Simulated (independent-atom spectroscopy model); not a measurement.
**X-ray reflectivity of MgO / Nb / SiC**

Calculated: specular X-ray reflectivity by Parratt recursion with Névot-Croce roughness and Henke factors; no beam divergence or background; θ is the grazing angle of incidence, not 2θ. Photon energy 10000 eV; layers from the top.

```
layer  density (g/cm³)  thickness (nm)  roughness of its top (nm)
  MgO             3.12            6.69                       0.48
   Nb             8.48            5.72                       0.77
  SiC             3.21       substrate                       0.44
```

```csv
θ (°),log₁₀ R
0.1,0.00
0.15,-0.01
0.2,-0.02
0.25,-0.16
0.3,-0.47
0.35,-0.97
0.4,-1.29
0.45,-1.38
0.5,-1.55
0.55,-1.89
0.6,-2.50
0.65,-3.74
0.7,-3.37
0.75,-3.08
0.8,-3.23
0.85,-3.67
0.9,-3.74
0.95,-3.40
1,-3.27
1.05,-3.35
1.1,-3.65
1.15,-4.29
1.2,-6.14
1.25,-4.60
1.3,-4.34
1.35,-4.47
1.4,-4.96
1.45,-5.55
1.5,-4.90
1.55,-4.62
1.6,-4.62
1.65,-4.85
1.7,-5.40
1.75,-6.28
1.8,-5.63
1.85,-5.35
1.9,-5.41
1.95,-5.75
2,-6.52
2.05,-6.39
2.1,-5.91
2.15,-5.81
2.2,-5.95
2.25,-6.37
2.3,-7.10
2.35,-6.82
2.4,-6.48
2.45,-6.45
2.5,-6.68
2.55,-7.20
```

The reflectivity stays below one half from 0.3° on. Away from its ends the grid shows 7 minima deeper than 0.02 in log₁₀ R, and log₁₀ R is -7.2 at 2.55°.
